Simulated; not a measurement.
Consider the following.

PbI2 (CdI2 type)

```
CELL_PARAMETERS angstrom
      4.43893     0.00000     0.00000
     -2.21946     3.84423     0.00000
      0.00000     0.00000     6.74097
ATOMIC_POSITIONS crystal
  Pb 0.00000 0.00000 0.00000
  I  0.33333 0.66667 0.28027
  I  0.66667 0.33333 0.71973
```

Scan: atom 3 (I, nearest neighbour Pb at 3.184 Å; its periodic images, 4.4 Å or more away, move with it) is displaced along Cartesian z, direction (0.000, 0.000, 1.000) in Cartesian axes, by s. The other atoms stay.

The numbers are results of PBEsol-D3(BJ) (plane waves to 420 eV, PAW, scalar-relativistic), not measurements. k mesh 7×7×4 (Γ-centred), Fermi-Dirac smearing 0.05 eV. Energies are smeared free energies. PbI2 was relaxed with its symmetry unable to fall. Spin-orbit coupling is left out, though I and Pb are heavy. The zero of ΔE is the undisplaced structure.

The scan covers s from -0.320 to 0.320 Å in 11 points.

Q: Is the energy the same for displacements of ±0.320 Å, and if not, which side lies higher?

A: Not even: the positive side lies higher at ±0.320 Å. With its periodic images moving along, the atom's site symmetry in this cell is 3m..

Q: What is the force constant k = d²E/ds² of this move at s = 0?

A: 3.91 eV/Å².

(A displaced cell: forces are minus the slopes of the energy, force constants its curvatures, and phonons follow from these.)
